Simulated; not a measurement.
The following input was run with an electronic-structure code.

```yaml
crystal:
  lattice:
    - [0.0, 3.3001488746, 3.3001488746]
    - [3.3001488746, 0.0, 3.3001488746]
    - [3.3001488746, 3.3001488746, 0.0]
  atoms:
    - { symbol: Ca, position: [0.5, 0.5, 0.5] }
    - { symbol: Mg, position: [0.0, 0.0, 0.0] }
basis:
  ecutwfc: 420
kpoints:
  mp_grid: { grid: [12, 12, 12] }
hamiltonian:
  xc: pbe
scf:
  occupations: { method: gaussian, width: 0.1 }
output:
  forces: true
  stress: true
  eigenvalues: true
```

Command:
```bash
dft run input.yaml --threads 1 --pin off --max-ram 1331MiB --backend cpu --events-out ev --progress --plain --runs-dir out
```

These are results of an electronic-structure code, DFT PBE, scalar-relativistic, plane waves, PAW, not measurements.

Abridged output (iterations and final results):

```
SCF iter   1: F=—  HF=-3740.193235 eV  |F-HF|=—  |Δ(HF+E_count)|=         —  Δρ=9.97e-4  dr2=1.19e-3  ethr=1.77e-3  ⟨swp⟩=6.6  Hψ=6493  notcnv=0
SCF iter   2: F=—  HF=-3740.192886 eV  |F-HF|=—  |Δ(HF+E_count)|=   3.48e-4  Δρ=5.26e-4  dr2=3.70e-4  ethr=5.97e-6  ⟨swp⟩=2.1  Hψ=2153  notcnv=0
SCF iter   3: F=—  HF=-3740.192814 eV  |F-HF|=—  |Δ(HF+E_count)|=   7.23e-5  Δρ=2.28e-4  dr2=8.80e-5  ethr=1.85e-6  ⟨swp⟩=2.2  Hψ=1337  notcnv=0
SCF iter   4: F=—  HF=-3740.192789 eV  |F-HF|=—  |Δ(HF+E_count)|=   2.54e-5  Δρ=7.91e-5  dr2=8.04e-6  ethr=4.40e-7  ⟨swp⟩=2.0  Hψ=1136  notcnv=0
SCF iter   5: F=—  HF=-3740.192784 eV  |F-HF|=—  |Δ(HF+E_count)|=   4.02e-6  Δρ=1.54e-5  dr2=1.00e-7  ethr=4.02e-8  ⟨swp⟩=2.6  Hψ=1409  notcnv=0
SCF iter   6: F=-3740.192785 eV  HF=-3740.192785 eV  |F-HF|=2.34e-9  |Δ(HF+E_count)|=   6.70e-8  Δρ=3.21e-6  dr2=4.98e-9  ethr=5.00e-10  ⟨swp⟩=5.8  Hψ=4775  notcnv=0
SCF 1 converged in 6 iterations: F = -3740.192785 eV  dr2 = 4.98e-9
SCF converged after 6 iterations
Free energy (F): -3740.192785 eV
Harris-Foulkes:  -3740.192785 eV  (|F-HF|=2.34e-9)
Internal energy: -3740.181766 eV  (E = F + TS)
E sigma→0 (E₀):  -3740.187275 eV
Entropy (-TS):   -0.011019 eV (-5.509 meV/atom)
Fermi energy:    4.302570 eV
--- Per-component energies (eV) ---
  E_band       = -552.212451
  E_kinetic    = 349.715106
  E_local      = -2630.955498  (includes V_loc(G=0)·N_el)
  E_nonlocal   = 160.024595
  E_hartree    = 933.758318
  E_xc         = -163.622082
  E_vxc        = -205.143233  (∫ρ·V_xc dr)
  E_paw        = -1151.095082  (= ΣΔE_a)
  E_vpaw       = -93.371285  (= ΣTr[D̂ρ^β])
  E_aug_tail   = -0.000009  (compensation charges beyond the density's cutoff)
  E_ewald      = -1238.007113
  E_smearing   = -0.011019  (= −TS)
--- Forces (eV/Å), atoms counted from 1 ---
  atom   1  Ca     0.00000000     0.00000000     0.00000000
  atom   2  Mg     0.00000000     0.00000000     0.00000000
--- Stress (GPa, compression-positive) ---
       -0.006050       0.000000       0.000000
        0.000000      -0.006050       0.000000
        0.000000       0.000000      -0.006050
  P = ⅓ Tr σ = -0.0061 GPa (-0.061 kbar)
--- Band table (eV; the first three rows and the last of 72) ---
  k-point 0: bands = ["-71.8214", "-38.5796", "-38.5796", "-38.5796", "-37.6450", "-18.6314", "-18.6314", "-18.6314", "-0.4934", "6.1988", "6.1988", "6.1988", "6.6841", "6.6841"]
  k-point 1: bands = ["-71.8214", "-38.5796", "-38.5796", "-38.5796", "-37.6449", "-18.6329", "-18.6316", "-18.6316", "-0.4166", "6.0112", "6.2053", "6.2053", "6.6029", "6.6029"]
  k-point 2: bands = ["-71.8214", "-38.5797", "-38.5796", "-38.5796", "-37.6446", "-18.6368", "-18.6322", "-18.6322", "-0.1881", "5.4807", "6.0942", "6.0942", "6.5927", "6.5927"]
  k-point 71: bands = ["-71.8214", "-38.5798", "-38.5797", "-38.5797", "-37.6435", "-18.6453", "-18.6453", "-18.6399", "2.4619", "3.8309", "3.8309", "4.4801", "7.1235", "7.4517"]
```

Self-consistency was reached.

Time and hardware: the PBE single point behind this (2 atoms in its input) took 6.6 s (wall time) on one thread (processor not recorded). The program was a development build.
